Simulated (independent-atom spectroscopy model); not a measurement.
## X-ray fluorescence of CaTl₂O₄

Material: CaTl₂O₄, density 8.869 g/cm³ (from a cell in the Crystallography Open Database). Calculated with the Sherman equation for a thick sample under monochromatic light: primary fluorescence only, ideal detector. Only a fixed set of main lines is modelled (Kα, Kβ; from Sc Lℓ, Lη, Lα, Lβ1-4,6,15, Lγ1-3; from Gd Mα and Mβ, which are rough), and Siegbahn partners within 80 eV are merged at their weighted mean. Lines under 1 keV or 0.3 % are left out.

Conditions: 30 keV photons, incidence 30°, take-off 60° from the surface.

```csv
energy (keV),assignment,relative intensity,depth (μm)
2.270,"Tl Mα1,2",2.7,1.1
2.362,Tl Mβ,1.7,1.2
8.953,Tl Lℓ,4.5,5.3
10.172,Tl Lα2,11.2,6.7
10.268,Tl Lα1,100.0,6.9
10.994,Tl Lη,1.9,7.7
11.812,Tl Lβ6,1.8,8.7
11.931,Tl Lβ4,10.5,8.9
12.213,Tl Lβ1,84.7,9.2
12.269,"Tl Lβ2,15",28.6,9.3
12.390,Tl Lβ3,12.4,9.4
14.291,Tl Lγ1,12.8,6.9
14.625,Tl Lγ2,2.2,7.2
14.738,Tl Lγ3,2.1,5.8
```

The depth is the 1/e sampling depth of each line in this geometry.

No peak is listed for Ca, O: its lines are not excited, lie outside the range or fall under the cut.
